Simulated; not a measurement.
A run. Input:

Input:
```yaml
crystal:
  lattice:
    - [0.0, 2.6735, 2.6735]
    - [2.6735, 0.0, 2.6735]
    - [2.6735, 2.6735, 0.0]
  atoms:
    - { symbol: K, position: [0.0, 0.0, 0.0] }
    - { symbol: F, position: [0.5, 0.5, 0.5] }
kpoints:
  mp_grid: { grid: [8, 8, 8] }
basis: { xc_grid: 2 }
hamiltonian:
  xc: pbesol
  pseudopotentials: { kind: paw }
scf:
  occupations: { method: gaussian, width: 0.05 }
relax:
  f_tol: 0.02
  max_steps: 150
  cell: {}
output: { eigenvalues: true }
```

Output (shortened):

```
Pseudopotential: K, paw, valence charge 9
Pseudopotential: F, paw, valence charge 7
Functional definition: PBEsol
Crystal: 2 atoms, lattice volume = 38.218 Å³
Basis set: ecut = 420 eV, 725 PW (Γ), exchange–correlation on 54×54×54 points (8 copies of the dense FFT grid, shifted against one another)
Bands: 12, of which v1, the nominal top of the filled ones, is band 8 counted from 1 (7 counted from 0)
Symmetry: 48 space group operations
Space group: Fm-3m (ITA 225), of the structure as read, at distance tolerance 3.4e-5 Å
k-points: 29 of 512
SCF iter   1: F=—  HF=-2319.111606 eV  |F-HF|=—  |Δ(HF+E_count)|=         —  Δρ=9.69e-3  dr2=2.35e-2  ethr=1.77e-3  ⟨swp⟩=5.7  Hψ=2205  notcnv=0
preconditioner: auto → none
SCF iter   2: F=—  HF=-2319.105503 eV  |F-HF|=—  |Δ(HF+E_count)|=   6.10e-3  Δρ=5.18e-3  dr2=6.10e-3  ethr=1.47e-4  ⟨swp⟩=2.0  Hψ=893  notcnv=0
SCF iter   3: F=—  HF=-2319.103802 eV  |F-HF|=—  |Δ(HF+E_count)|=   1.70e-3  Δρ=7.87e-4  dr2=1.46e-4  ethr=3.81e-5  ⟨swp⟩=2.0  Hψ=625  notcnv=0
SCF iter   4: F=—  HF=-2319.103809 eV  |F-HF|=—  |Δ(HF+E_count)|=   7.01e-6  Δρ=2.44e-4  dr2=6.80e-6  ethr=9.10e-7  ⟨swp⟩=3.0  Hψ=558  notcnv=0
SCF iter   5: F=—  HF=-2319.103813 eV  |F-HF|=—  |Δ(HF+E_count)|=   4.53e-6  Δρ=4.99e-5  dr2=7.09e-7  ethr=4.25e-8  ⟨swp⟩=2.0  Hψ=551  notcnv=0
SCF iter   6: F=-2319.103814 eV  HF=-2319.103814 eV  |F-HF|=9.12e-9  |Δ(HF+E_count)|=   1.40e-7  Δρ=5.79e-6  dr2=1.07e-8  ethr=6.25e-10  ⟨swp⟩=5.1  Hψ=1583  notcnv=0
SCF 1 converged in 6 iterations: F = -2319.103814 eV  dr2 = 1.07e-8
relax step   1: F+E_penalty+E_count = -2319.10381358 eV  Δ(F+E_penalty+E_count) = +0.000e0 eV  max|allowed force component| = 0.0 eV/Å  Δτ_max = 0.0000 Å  P = -0.716 GPa  Ω = 38.218 Å³  (6 SCF iters, dr2 threshold 1.00e-7 eV, accepted)
Crystal: 2 atoms, lattice volume = 37.400 Å³
iter 1 solved again at ethr=1.00e-5 eV; its pass at ethr=3.10e-3 eV (dr2=1.61e-3 eV) is discarded
SCF iter   1: F=—  HF=-2319.107768 eV  |F-HF|=—  |Δ(HF+E_count)|=         —  Δρ=1.87e-3  dr2=1.57e-3  ethr=1.00e-5  ⟨swp⟩=1.1  Hψ=2391  notcnv=0
preconditioner: auto → none
SCF iter   2: F=—  HF=-2319.107430 eV  |F-HF|=—  |Δ(HF+E_count)|=   3.38e-4  Δρ=1.85e-3  dr2=5.98e-4  ethr=9.78e-6  ⟨swp⟩=2.0  Hψ=631  notcnv=0
SCF iter   3: F=—  HF=-2319.107280 eV  |F-HF|=—  |Δ(HF+E_count)|=   1.50e-4  Δρ=3.88e-4  dr2=2.67e-5  ethr=3.74e-6  ⟨swp⟩=2.0  Hψ=451  notcnv=0
SCF iter   4: F=—  HF=-2319.107278 eV  |F-HF|=—  |Δ(HF+E_count)|=   2.18e-6  Δρ=6.39e-5  dr2=6.30e-7  ethr=1.67e-7  ⟨swp⟩=2.9  Hψ=602  notcnv=0
SCF iter   5: F=-2319.107279 eV  HF=-2319.107279 eV  |F-HF|=6.57e-8  |Δ(HF+E_count)|=   9.76e-7  Δρ=9.33e-6  dr2=3.08e-8  ethr=1.25e-9  ⟨swp⟩=5.1  Hψ=1616  notcnv=0
SCF 2 converged in 5 iterations: F = -2319.107279 eV  dr2 = 3.08e-8
relax step   2: F+E_penalty+E_count = -2319.10727893 eV  Δ(F+E_penalty+E_count) = -3.465e-3 eV  max|allowed force component| = 0.0 eV/Å  Δτ_max = 0.0000 Å  P = +0.046 GPa  Ω = 37.400 Å³  energy of the carried Pulay correction = +1.723e-3 eV  (5 SCF iters, dr2 …
Crystal: 2 atoms, lattice volume = 37.400 Å³
iter 1 solved again at ethr=1.76e-6 eV; its pass at ethr=3.10e-3 eV (dr2=2.81e-4 eV) is discarded
SCF iter   1: F=—  HF=-2319.105706 eV  |F-HF|=—  |Δ(HF+E_count)|=         —  Δρ=1.70e-4  dr2=1.57e-6  ethr=1.76e-6  ⟨swp⟩=2.3  Hψ=2999  notcnv=0
preconditioner: auto → none
SCF iter   2: F=—  HF=-2319.105706 eV  |F-HF|=—  |Δ(HF+E_count)|=   6.31e-8  Δρ=7.25e-5  dr2=6.42e-7  ethr=9.81e-9  ⟨swp⟩=2.0  Hψ=561  notcnv=0
SCF iter   3: F=—  HF=-2319.105706 eV  |F-HF|=—  |Δ(HF+E_count)|=   2.89e-7  Δρ=4.34e-5  dr2=1.77e-7  ethr=4.01e-9  ⟨swp⟩=2.0  Hψ=443  notcnv=0
SCF iter   4: F=—  HF=-2319.105706 eV  |F-HF|=—  |Δ(HF+E_count)|=   4.60e-8  Δρ=3.55e-6  dr2=1.19e-9  ethr=1.11e-9  ⟨swp⟩=2.0  Hψ=551  notcnv=0
SCF iter   5: F=—  HF=-2319.105706 eV  |F-HF|=—  |Δ(HF+E_count)|=   1.80e-9  Δρ=6.62e-7  dr2=4.64e-11  ethr=7.46e-12  ⟨swp⟩=2.0  Hψ=435  notcnv=0
SCF iter   6: F=-2319.105706 eV  HF=-2319.105706 eV  |F-HF|=1.82e-12  |Δ(HF+E_count)|=  1.22e-10  Δρ=5.53e-8  dr2=5.20e-13  ethr=1.00e-12  ⟨swp⟩=5.0  Hψ=1225  notcnv=0
SCF 3 converged in 6 iterations: F = -2319.105706 eV  dr2 = 5.20e-13
relax step   3: F+E_penalty+E_count = -2319.10570607 eV  Δ(F+E_penalty+E_count) = +1.573e-3 eV  max|allowed force component| = 0.0 eV/Å  Δτ_max = 0.0000 Å  P = -0.041 GPa  Ω = 37.400 Å³  stress off target by 4.07e-2 GPa  SCF on the basis re-selected at this …
basis re-selected at this cell: Δ(F+E_penalty+E_count) = +1.573e-3 eV, ΔP = -0.087 GPa vs the last step
the relaxation is at rest under the 48 symmetry operations that the run kept from its start: a minimum is not shown …
SCF converged after 6 iterations
Free energy (F): -2319.105706 eV
Harris-Foulkes:  -2319.105706 eV  (|F-HF|=1.82e-12)
Internal energy: -2319.105706 eV  (E = F + TS)
E sigma→0 (E₀):  -2319.105706 eV
Fermi energy:    4.567409 eV
--- Per-component energies (eV) ---
  E_band       = -123.071554
  E_kinetic    = 461.283419
  E_local      = -1099.240925  (includes V_loc(G=0)·N_el)
  E_nonlocal   = 87.234744
  E_hartree    = 394.599150
  E_xc         = -213.269442
  E_vxc        = -266.593077  (∫ρ·V_xc dr)
  E_paw        = -955.261821  (= ΣΔE_a)
  E_vpaw       = -94.956051  (= ΣTr[D̂ρ^β])
  E_aug_tail   = 0.002026  (compensation charges beyond the density's cutoff)
  E_ewald      = -994.603185
  E_core_change = 0.150328  (= ΣΔE_core)
  E_smearing   =  0.000000  (= −TS)
  E_closure    =  0.000000  (closes the sum)
  Σ components = -2319.105706   (vs F -2319.105706, Δ=0.00e0)
  [band-id]    e_kinetic+e_local+e_nonlocal+2·e_hartree+e_vxc+e_vpaw+e_augmentation_tail = -123.071563   (vs E_band -123.071554, Δ=-9.51e-6)
--- Forces (eV/Å), atoms counted from 1 ---
  atom   1  K      0.00000000     0.00000000     0.00000000
  atom   2  F      0.00000000     0.00000000     0.00000000
  max |Σ_I F_I| component: 0.0 eV/Å
--- Stress (GPa, compression-positive) ---
       -0.040650       0.000000       0.000000
        0.000000      -0.040650       0.000000
        0.000000       0.000000      -0.040650
  P = ⅓ Tr σ = -0.0407 GPa (-0.407 kbar)
--- Band table (eV; the first three rows and the last of 29) ---
  k-point 0: bands = ["-24.4051", "-17.0435", "-7.7038", "-7.7038", "-7.7038", "1.4941", "1.4941", "1.4941", "7.6403", "12.1802", "12.1802", "12.1802"]
  k-point 1: bands = ["-24.3895", "-17.0582", "-7.7474", "-7.7095", "-7.7095", "1.3462", "1.4374", "1.4374", "8.0838", "11.9190", "12.3932", "12.3932"]
  k-point 2: bands = ["-24.3516", "-17.0942", "-7.8515", "-7.7231", "-7.7231", "1.0334", "1.3035", "1.3035", "9.1814", "11.5651", "12.9208", "12.9208"]
  k-point 28: bands = ["-24.2708", "-17.0951", "-8.1285", "-8.1285", "-7.7954", "1.0658", "1.3369", "1.3369", "11.1987", "11.1987", "12.7440", "14.9391"]
--- Relaxed structure (2 steps of the walk, 2 accepted, 1 SCFs on fresh bases) ---
  F+E_penalty+E_count = -2319.10570607 eV   max|allowed force component| = 0.0 eV/Å   (the final SCF, on the basis selected at the relaxed cell)
  cell:  # Å, volume = 37.3998 Å³
    - [0.0, 2.654277937422672, 2.654277937422672]
    - [2.654277937422672, 0.0, 2.654277937422672]
    - [2.654277937422672, 2.654277937422672, 0.0]
  atoms:
    - { symbol: K, position: [0.0, 0.0, 0.0] }
    - { symbol: F, position: [0.5, 0.5, 0.5] }
```

Cost: roughly 5 core-seconds on shared cores.

Symmetry was held in the PBEsol relaxation.

Potentials: the later of the program's two PAW sets.

The program is a plane-wave DFT code.
